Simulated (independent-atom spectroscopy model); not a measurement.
# Neutron scattering length density of CsGaH₄

Material: CsGaH₄, density 2.719 g/cm³ (from a DFT-relaxed cell). Calculated from tabulated bound coherent scattering lengths (real part) and cross sections, with absorption scaled as 1/v; nuclear scattering only.

Wavelength 2.36 Å, hydrogen as the natural mixture.

```
Scattering length density                                : -0.179 × 10⁻⁶ Å⁻²
Critical q                                               : none (negative SLD)
Absorption coefficient                                   : 0.344 cm⁻¹
Incoherent coefficient                                   : 2.55 cm⁻¹
N × coherent cross section (no crystal structure)        : 0.138 cm⁻¹
1/e length, absorption and incoherent                    : 3.46 mm
X-ray scattering length density at Cu Kα (rₑNΣf₁, Henke) : 19.7 × 10⁻⁶ Å⁻²
```
